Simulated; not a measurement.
SnO₂ (rutile), relaxed and computed with several functionals (plane waves, PAW).

```csv
functional,a (Å),c (Å),V (Å³/atom),gap (eV),ΔH_f (eV/atom),B₀ by P(V) fit (GPa),electron conductivity mass (mₑ)
LDA,4.723,3.190,11.86,1.16,-1.79,202,0.20
r²SCAN,?,?,?,?,?,?,?
PBE,4.828,3.238,12.58,0.68,-1.60,165,0.17
```

Some entries are withheld; supply them.


- r²SCAN, a (Å): 4.760
- r²SCAN, c (Å): 3.201
- r²SCAN, V (Å³/atom): 12.09
- r²SCAN, gap (eV): 1.77
- r²SCAN, ΔH_f (eV/atom): -1.84
- r²SCAN, B₀ by P(V) fit (GPa): 201
- r²SCAN, electron conductivity mass (mₑ): 0.22

All cells were relaxed under the symmetry of their starts (and spin orders); stability against distortions was not tested throughout. Spin–orbit coupling is left out wherever it is not named.

Potentials: the later of the program's two PAW sets.

The program is a plane-wave DFT code.

Formation energies count from the lowest solids of the elements computed at the same level, not from gases.
